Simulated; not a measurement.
**FeCo3Ge4 and its competing phases**

All numbers below come from DFT PBE, scalar-relativistic, plane waves, PAW. Settings: cutoff 420 eV, Γ-centred meshes spaced at most about 0.3 Å⁻¹, and about 0.25 Å⁻¹ or finer for metals (2π included), Gaussian smearing. Spin is collinear in cells that carry moments; the others ran without spin or lost their moments.

The zero of energy is the elements' standard structures at the same level; no fitted shifts are applied.

These are static total energies at zero pressure. The k mesh leaves some 4 meV/atom of noise in the energy of each metallic cell. Another magnetic order may lie lower.

The competitors are the elements and 19 reference phases of this chemical system (from databases or known types, among them Co2Ge, Co3Ge2, Co4Ge, CoGe, CoGe2, Fe13Co3, Fe15Co, Fe2Ge), relaxed at the same level; other known phases may be missing.

The candidate was reached from: Co/Fe ordered on a cell of FeGe.

Space group R3:H (No. 146). a = 6.575 Å, b = 6.575 Å, c = 8.038 Å, α = 90.00°, β = 90.00°, γ = 120.00°
| atom | site | symmetry | x | y | z |
| --- | --- | --- | --- | --- | --- |
| Ge | 9b | 1 | 0.2246 | 0.9506 | 0.6141 |
| Ge | 3a | 3. | 0.0000 | 0.0000 | 0.1601 |
| Fe | 3a | 3. | 0.0000 | 0.0000 | 0.8653 |
| Co | 9b | 1 | 0.7582 | 0.0122 | 0.3774 |

The lowest competing mixture at this composition:

```
phase       space group             source  share of atoms  ΔE_f (eV/atom)
 CoGe     C2/m (No. 12)  Materials Project          0.7500          -0.205
 FeGe  P6/mmm (No. 191)  Materials Project          0.2500          -0.122
```

**Question.** What are the hull's energy here, the candidate's formation energy and its margin?

**Answer.** The hull lies at -0.184 eV/atom, the weighted sum of the last column. The candidate has -0.161 eV/atom, which is 23 meV/atom above it (24 meV/atom from unrounded values). The candidate matches no cell in the subsets of the Crystallography Open Database and the Materials Project at hand. That margin is within the range where metastable phases are often made. Whether it is a true minimum wasn't tested by phonons. It carries parallel moments up to 0.9 μB.
